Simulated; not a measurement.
# Sensitivity of the gradients in NaYZnS3O12 to the input

Cell: a Materials Project structure (computed, not necessarily an observed phase).

```cif
data_NaYZnS3O12
_symmetry_space_group_name_H-M 'R3c:H'
_symmetry_Int_Tables_number 161
_cell_length_a 8.9542
_cell_length_b 8.9542
_cell_length_c 23.6462
_cell_angle_alpha 90.000
_cell_angle_beta 90.000
_cell_angle_gamma 120.000
loop_
_atom_site_label
_atom_site_type_symbol
_atom_site_symmetry_multiplicity
_atom_site_Wyckoff_symbol
_atom_site_fract_x
_atom_site_fract_y
_atom_site_fract_z
Na Na 6 a 0.0000 0.0000 0.5056
Y Y 6 a 0.0000 0.0000 0.3521
Zn Zn 6 a 0.0000 0.0000 0.6513
S S 18 b 0.6231 0.6562 0.4156
O13 O 18 b 0.1866 0.9709 0.6978
O19 O 18 b 0.8049 0.0165 0.3004
O25 O 18 b 0.1930 0.1674 0.5884
O31 O 18 b 0.7985 0.8133 0.4115
```

One atom of each set is listed; the run and its k-mesh use a cell of 36 atoms with edges of 9.43, 9.43, 9.43 Å.

Reference run. All values are calculated (DFT, PBE, plane waves and PAW, scalar-relativistic, 420 eV cutoff, Γ-centred 3×3×3 k-points, Fermi–Dirac smearing 0.02 eV), not measured.

(1) The input is changed as follows: `kpoints.mp_grid.grid`: [3, 3, 3] → [1, 1, 1]; `scf.max_iter`: not typed → 80. What happens to V_zz (10²¹ V/m²) and η?

Answers

(1) 

| site | V_zz reference | η reference | V_zz changed | η changed |
| --- | --- | --- | --- | --- |
| Na | -0.62 | 0.00 | -0.64 | 0.00 |
| Y | -0.26 | 0.00 | -0.18 | 0.00 |
| Zn | -0.050 | 0.00 | <0.005 | – |
| S | -1.14 | 0.16 | -1.24 | 0.29 |
| O13 | 15.17 | 0.10 | 15.07 | 0.09 |
| O19 | 13.57 | 0.03 | 13.54 | 0.03 |
| O25 | 14.58 | 0.22 | 14.57 | 0.21 |
| O31 | 13.92 | 0.11 | 13.94 | 0.10 |

The largest change of V_zz is on S, from -1.14 to -1.24. The whole tensor moves most on O13, by 0.21 along its most changed direction. In per cent, |V_zz| changes by +3 on Na, +9 on S, -1 to 0 on O (all sites that start above 0.5). SCF iterations: 8 and 8. The changed input holds the Γ point alone as its k-mesh, so its numbers aren't properties of the crystal.

On the reference run: The largest force is 0.5 eV/Å, so the atoms aren't at the calculated equilibrium and relaxing them would move these values. Without spin–orbit coupling (the program notes it for Y) the gradients can shift by some per cent, and by up to a factor of two, as the program warns.

Timing: of two timed runs behind this (inputs of 36 atoms), the shorter needed 9.2 s of wall time and the longer 52 s, on one thread of Intel Xeon Platinum 8488C (Sapphire Rapids). Launch command: `dft run input.yaml --threads 1 --pin off --max-ram 2560MiB --backend cpu --events-out ev --progress --plain --runs-dir out`. The hosts were shared, so the times are rough. The program was a development build.
